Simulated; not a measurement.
The relaxed structure here is a generated cell of Nb: the first start was made by placing the elements on the sites of a structure type, and the end was not matched to a known phase here, so it may be hypothetical. Known forms of Nb include space group No. 229.

A relaxed structure of Nb. Level of theory: r2SCAN (plane waves to 500 eV, PAW, scalar-relativistic).

```xyz
2
Lattice="-2.5918 2.5918 1.4151 2.5918 -2.5918 1.4151 2.5918 2.5918 -1.4151" Properties=species:S:1:pos:R:3 pbc="T T T"
Nb     0.0000     2.5918     0.7075
Nb     0.0000     0.0000     0.0000
```

Task: Determine the symmetry and give the standard cell with its independent sites.

Result: Space group I4₁/amd, origin choice 1 (No. 141); a = b = 5.184 Å, c = 2.830 Å, α = β = γ = 90.00°

```tsv
atom	site	symmetry	x	y	z
Nb	4a	-4m2	0.0000	0.0000	0.0000
```

This is the AFLOW prototype A_tI4_141_a (A5, as in Sn).

Task: Give the shortest distances between elements (the closest pairs, up to four, under 3.6 Å).

Result: Nb–Nb 2.69 Å.

The volume per atom is 19.01 Å³ and the band gap comes out as zero (metallic). The density of states at the Fermi level is about 0.95 states/eV/atom (0.05 eV Fermi–Dirac broadening, 19×19×19 k-mesh).

No spin polarisation in the result.

The run could not lose the symmetry of its start: the end is stationary, and may be a saddle point rather than a minimum.

All atoms sit on sites fixed by symmetry, so only the cell could relax.
